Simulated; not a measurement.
Data:

SiC:
```cif
data_CSi
_chemical_formula_sum 'Si1 C1'
_space_group_name_H-M_alt 'P 1'
_space_group_IT_number 1
_cell_length_a 2.85201
_cell_length_b 2.85201
_cell_length_c 2.85201
_cell_angle_alpha 60.000
_cell_angle_beta 60.000
_cell_angle_gamma 60.000
loop_
_space_group_symop_operation_xyz
  'x, y, z'
loop_
_atom_site_label
_atom_site_type_symbol
_atom_site_fract_x
_atom_site_fract_y
_atom_site_fract_z
_atom_site_occupancy
Si1 Si 0.00000 0.00000 0.00000 1
C1 C 0.50000 0.50000 0.50000 1
```

This is the PBEsol-relaxed structure.

Problem. All from DFT-PBEsol with PAW potentials, unless another level is named. Estimate the Debye temperature from the elastic constants.

Solution. 1200 K.

Problem. Give the elastic constants (relaxed ions, GPa).

Solution. C11 = 429, C12 = 173, C44 = 323.

Problem. Give the highest zone-centre frequency.

Solution. 52.0 meV.

Space group Fm-3m (rock salt). This is a known high-pressure phase of the composition, computed here at zero pressure and temperature. The PBEsol relaxation kept the symmetry of its start; of distortions, only those at the zone centre were tested. Its formation energy is positive at this level, so the cell may be metastable or incomplete. As this level gives no gap, shear constants depend on the k-mesh and smearing (Fermi–Dirac, 0.1 eV here). On the denser mesh and wider smearing of the elastic run this cell carries a stress of 0.3 GPa.

Potentials: the earlier of the program's two PAW sets. The files were generated under PBE; for other functionals the program regenerates the frozen cores, and for LDA and PBEsol the local potential too.
